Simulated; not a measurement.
A plane-wave DFT run (scalar-relativistic PAW potentials unless the input names others): input and command.

```yaml
crystal:
  lattice:
    - [0.0, 3.2896653038, 3.2896653038]
    - [3.3911257961, -0.0685775548, 3.3582428586]
    - [3.3911257961, 3.3582428586, -0.0685775548]
  atoms:
    - { symbol: Li, position: [0.2706221054, 0.2293778946, 0.2293778946] }
    - { symbol: Li, position: [0.5, 0.5, 0.5] }
    - { symbol: Li, position: [0.7293778946, 0.7706221054, 0.7706221054] }
    - { symbol: Mg, position: [0.0, 0.0, 0.0] }
basis:
  ecutwfc: 420
kpoints:
  mp_grid: { grid: [10, 10, 10] }
hamiltonian:
  xc: pbe
scf:
  occupations: { method: cold, width: 0.005 }
output:
  forces: true
  eigenvalues: true
  stress: true
```

```bash
dft run input.yaml --threads 1 --pin off --max-ram 1331MiB --backend cpu --events-out ev --progress --plain --runs-dir out
```

Abridged log:
```
Pseudopotentials: kind: paw
Pseudopotential: Li, paw, valence charge 3, recommended cutoff 420 eV (normal)
Pseudopotential: Mg, paw, valence charge 10, recommended cutoff 420 eV (normal)
Functional definition: PBE
Crystal: 4 atoms, lattice volume = 76.457 Å³
Basis set: ecut = 420 eV, 1457 PW (Γ), exchange–correlation on 64×64×64 points (8 copies of the dense FFT grid, shifted against one another)
Bands: 14, of which v1, the nominal top of the filled ones, is band 10 counted from 1 (9 counted from 0)
Symmetry: 8 space group operations
Space group: Immm (ITA 71), of the structure as read, at distance tolerance 4.2e-5 Å
k-points: 171 of 1000
Initial density: superposition of atomic densities (neutral atoms: chi_scale 0, normalization atom), corrected by the library's trained network
Initial wavefunctions: pseudopotential atomic-orbital guess
Functional: x = pbe(κ = 0.804, μ = 0.21951497), c = pbe(β = 0.06672455)
SCF iter   1: F=—  HF=-2537.904174 eV  |F-HF|=—  |Δ(HF+E_count)|=         —  Δρ=4.52e-4  dr2=1.14e-4  ethr=1.77e-3  ⟨swp⟩=5.2  Hψ=12119  notcnv=0
SCF iter   2: F=—  HF=-2537.904059 eV  |F-HF|=—  |Δ(HF+E_count)|=   1.15e-4  S|Δr|=    0.00e0  Δρ=2.04e-4  dr2=1.89e-5  ethr=6.00e-7  ⟨swp⟩=3.0  Hψ=6612  notcnv=0  defer=94
SCF iter   3: F=—  HF=-2537.904063 eV  |F-HF|=—  |Δ(HF+E_count)|=   4.55e-6  S|Δr|=    0.00e0  Δρ=8.37e-5  dr2=3.64e-6  ethr=9.96e-8  ⟨swp⟩=2.1  Hψ=3510  notcnv=0  defer=94
SCF iter   4: F=—  HF=-2537.904066 eV  |F-HF|=—  |Δ(HF+E_count)|=   2.77e-6  S|Δr|=    0.00e0  Δρ=2.32e-5  dr2=3.40e-7  ethr=1.92e-8  ⟨swp⟩=2.2  Hψ=2830  notcnv=0  defer=94
SCF iter   5: F=-2537.904066 eV  HF=-2537.904066 eV  |F-HF|=1.17e-8  |Δ(HF+E_count)|=   2.42e-7  S|Δr|=    0.00e0  Δρ=6.92e-6  dr2=1.86e-8  ethr=5.26e-10  ⟨swp⟩=5.6  Hψ=9789  notcnv=0
SCF 1 converged in 5 iterations: F = -2537.904066 eV  dr2 = 1.86e-8
SCF converged after 5 iterations
Stability not checked: this state was not tested for a lower state beside it, because cold or Methfessel-Paxton smearing, or corrected tetrahedra, fill the levels in a way that the test cannot read (fill_not_monotonic; see scf.lower_state_search)
Free energy (F): -2537.904066 eV
Harris-Foulkes:  -2537.904066 eV  (|F-HF|=1.17e-8)
Internal energy: -2537.904066 eV  (E = F + TS)
E sigma→0 (E₀):  -2537.904066 eV
Entropy (-TS):    0.000000 eV ( 0.000 meV/atom)
Fermi energy:    2.589890 eV
--- Forces (eV/Å), atoms counted from 1 ---
  atom   1  Li     0.37021129     0.00000000     0.00000000
  atom   2  Li     0.00000000     0.00000000     0.00000000
  atom   3  Li    -0.37021129     0.00000000     0.00000000
  atom   4  Mg     0.00000000     0.00000000     0.00000000
--- Stress (GPa, compression-positive) ---
        1.382593       0.000000       0.000000
        0.000000       1.441521       1.183565
        0.000000       1.183565       1.441521
  P = ⅓ Tr σ = 1.4219 GPa (14.219 kbar)
```

Apart from outputs and empty bands, the input differs from a reference run on usual settings in scf.occupations.method: "gaussian" → "cold"; scf.occupations.width: 0.1 → 0.005. The reference, at the same geometry (not necessarily relaxed), gave pressure 1.43 GPa, largest force 0.367 eV/Å, no gap on the mesh. This run converged in 5 SCF iterations (reference: 6) with an energy at zero smearing 0.02 meV/atom above the reference's, pressure 1.42 GPa, largest force 0.370 eV/Å, no gap on the mesh. Its k mesh, for so narrow a smearing in a metal, is looser than usual, yet energy, pressure and forces hardly moved.

Of two timed runs behind this (inputs of 4 atoms), the shorter took 20 s of wall time and the longer 23 s, on one thread (processor not recorded). Among them: PBE single point, 23 s. The program was a development build.
